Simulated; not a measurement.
Values for one crystal, relaxed and computed with r²SCAN in a plane-wave PAW code; other levels are named.

Volume per atom: 11.28 Å³
Electronic character: metallic (no gap)
Pressure derivative B′: 4.9
Formation energy from the elements (no fitted shifts): 0.16 eV/atom
Density of states at the Fermi level: 0.62 states/eV per atom (mean over ±0.08 eV)
Bulk modulus (Birch–Murnaghan fit): 1780 kbar

Question: Pick the material that matches.
A) BAs, NiAs type
B) Co3BPd, Pm-3m (Co on 3c, Pd on 1a, B on 1b)
C) CoSi2, fluorite or antifluorite type
D) BP, rock salt

Answer: B, Co3BPd, Pm-3m (Co on 3c, Pd on 1a, B on 1b)

The start of the workflow was typed in or built on a structure type; neither database checked (COD, Materials Project) lists it. Its standing as an ambient phase is unchecked. The cell was relaxed with r²SCAN under the symmetry of its start; whether a distortion lowers the energy is not shown. Spin order of the final state: ferromagnetic, the only order run, not a proven ground state. Its formation energy is positive at this level, so the cell may be metastable or incomplete. Other orbital occupations within this spin state were not tried. The references are the lowest solids computed at this level, not always the standard phases. Scalar-relativistic: spin–orbit coupling is off unless named, which matters more the heavier the elements.

Potentials: the earlier of the program's two PAW sets. The files were generated under PBE; for other functionals the program regenerates the frozen cores, and for LDA and PBEsol the local potential too.
